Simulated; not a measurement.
Li₂BrF as one 4-atom ordering (P4/mmm) on the rocksalt lattice, relaxed with r2SCAN, was run under altered settings. All numbers are computed, without spin polarisation but where a row says otherwise.

```yaml
crystal:
  lattice:
    - [3.55246, 0.00000, 0.00000]
    - [0.00000, 3.55246, 0.00000]
    - [0.00000, 0.00000, 4.82329]
  atoms:
    - { symbol: F, position: [0.00000, 0.00000, 0.00000] }
    - { symbol: Li, position: [0.00000, 0.00000, 0.50000] }
    - { symbol: Br, position: [0.50000, 0.50000, 0.50000] }
    - { symbol: Li, position: [0.50000, 0.50000, 0.00000] }
```

The base run's other keys:
```yaml
kpoints:
  mp_grid: { grid: [6, 6, 4] }
hamiltonian:
  xc: pbe
scf:
  occupations: { method: fixed }
  n_extra_bands: 5
```

It takes 6 iterations with 1181 plane waves at 420 eV and 30 k points, and leaves a mean stress of +1.00 GPa. The gap over this mesh is 5.531 eV. It ran on 4 threads of Arm Neoverse N1, on a shared host.

Outcomes, with energy and stress as changes against the base:
```tsv
setting	outcome	ΔF (meV/atom)	Δ mean stress (GPa)	gap on the mesh (eV)	iterations	wall time
hamiltonian.xc: pbesol	converged	–	-1.60	5.381	6	1.1 s
scf.convergence.dr2_threshold: 0.0001	converged, warned	0.0	0.0	5.531	6	1.1 s
scf.mixing.ndim: 1	converged	0.0	0.00	5.531	17	1.4 s
scf.mixing.preconditioner: kerker	converged	0.0	0.00	5.531	7	1.1 s
basis.xc_grid: 3	converged	0.0	0.00	5.531	6	1.1 s
basis.ecutrho_ratio: 8	converged	0.0	0.00	5.531	6	1.2 s
scf.mixing.beta: 1.0	converged	0.0	0.00	5.531	6	1.1 s
scf.mixing.preconditioner: resta	converged	0.0	0.00	5.530	6	1.1 s
scf.mixing.beta: 0.05	converged	0.0	0.00	5.531	6	1 s
hamiltonian.dispersion: d4	converged	-97	-0.99	5.531	6	1.1 s
scf.occupations: cold 0.05	converged	0.0	0.00	5.530	6	1.1 s
scf.occupations: gaussian 0.05	converged	0.0	0.00	5.530	6	1.1 s
hamiltonian.pseudopotentials: nc (cutoff then 1320 eV)	converged	–	0.00	5.530	9	5 s
scf.occupations: methfessel_paxton 1.5	converged, warned	+1.0	-0.04	5.527	6	1.2 s
scf.mixing.beta: 0.005	converged	0.0	0.00	5.531	10	1.2 s
```
A dash marks a value that wasn't obtained or can't be compared. Stress is positive in compression. The base took 1 s.

- hamiltonian.xc: pbesol. The mean stress moves by -1.60 GPa and the gap on the mesh by -0.150 eV (to 5.381). It's another functional on the same cell, so totals aren't comparable.
- scf.convergence.dr2_threshold: 0.0001. It converges in 6 iterations, as the base does. Even so loose a threshold leaves the results unchanged here, which can't be counted on. Warned: force scf threshold loose, stress scf threshold loose.
- hamiltonian.dispersion: d4. The free energy moves by -97 meV an atom, the mean stress by -0.99 GPa and the gap on the mesh by 0.000 eV (to 5.531). D4, pair terms with charge-dependent coefficients and a three-body term, adds to energy, forces and stress after the SCF and leaves the bands alone.
- scf.occupations: methfessel_paxton 1.5. Energy, stress and gap stay within 1 meV an atom, 0.1 GPa and 0.005 eV of the base. The term −TS is +10.0 meV an atom, of a sign that arises since this scheme's broadening is partly negative. Warned: smearing energy in gap.

Within 1 meV an atom, 0.1 GPa and 0.005 eV of the base stay: scf.convergence.dr2_threshold: 0.0001; scf.mixing.ndim: 1; scf.mixing.preconditioner: kerker; basis.xc_grid: 3; basis.ecutrho_ratio: 8; scf.mixing.beta: 1.0; scf.mixing.preconditioner: resta; scf.mixing.beta: 0.05; scf.occupations: cold 0.05; scf.occupations: gaussian 0.05; scf.occupations: methfessel_paxton 1.5; scf.mixing.beta: 0.005.

Spin-orbit coupling is left out.
